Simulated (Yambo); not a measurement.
Yambo run on MgO2H2 (space group P-3m1, No. 164). The wavefunctions are PBEsol (Quantum ESPRESSO, PseudoDojo norm-conserving, 84 Ry, without SOC) ones on a 6×6×4 mesh (12 occupied bands); a = 3.155 Å, b = 3.155 Å, c = 4.594 Å, α = 90.00°, β = 90.00°, γ = 120.00°.

Yambo input:

```
rim_cut
gw0
dyson
el_el_corr
HF_and_locXC
cohsex
em1s
RandQpts= 1000000
RandGvec= 1 Ry
EXXRLvcs= 84 Ry
VXCRLvcs= 336 Ry
Chimod= "HARTREE"
% BndsRnXs
 2 | 77 |
%
NGsBlkXs= 8 Ry
% LongDrXs
 1.0 | 1.0 | 1.0 |
%
ExtendOut
% QPkrange
 1 | 1 | 12 | 13 |
%
```

k points by index: 1 = Γ.

The o-*.qp file then holds:

```
#    K-point    Band    Eo [eV]    E [eV]    E-Eo [eV]    Vxc [eV]    Vnlxc [eV]    Sc|Eo [eV]    Re(Z)    Im(Z)
#
    1    12    0.000000    -3.707202    -3.707202    -19.80094    -25.79235    2.284209    1.000000    0.000000
    1    13    4.390188    4.739907    0.349718    -11.79385    -7.225902    -4.218228    1.000000    0.000000
```
(The two width columns are left out.) Convergence of these settings isn't established.

Geometry relaxed with PBE+D3(BJ).
